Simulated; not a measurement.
Ti2Se in space group Pnnm (No. 58; Pearson symbol oP36), plane-wave PAW PBE, all energies at zero smearing, with the estimated change up to a 700 eV cutoff added, with one set of potentials and settings (totals compare only within such a set). Cell of 36 atoms (24 Ti, 12 Se): -125651.011 eV.

```csv
element,reference phase,E (eV/atom)
Ti,"P6/mmm, 3 atoms in the cell",-2499.6739
Se,"P3_121, 3 atoms in the cell",-5469.0798
```

Formation energy per atom, worked out: (-125651.011 − 24×(-2499.6739) − 12×(-5469.0798))/36 = -0.830 eV/atom (-80 kJ per mol of atoms), at 0 K, without zero-point energy or fitted corrections.

The first step of the workflow began from a Materials Project structure, measured or hypothetical; the Crystallography Open Database files this formula in space group No. 58, but the cells were not matched. Its standing as an ambient phase is unchecked. Symmetry was held in the PBE relaxation; its stability against distortions is not shown here. No spin polarisation was allowed. The references are the lowest solids computed at this level, not always the standard phases.

Potentials: the later of the program's two PAW sets.
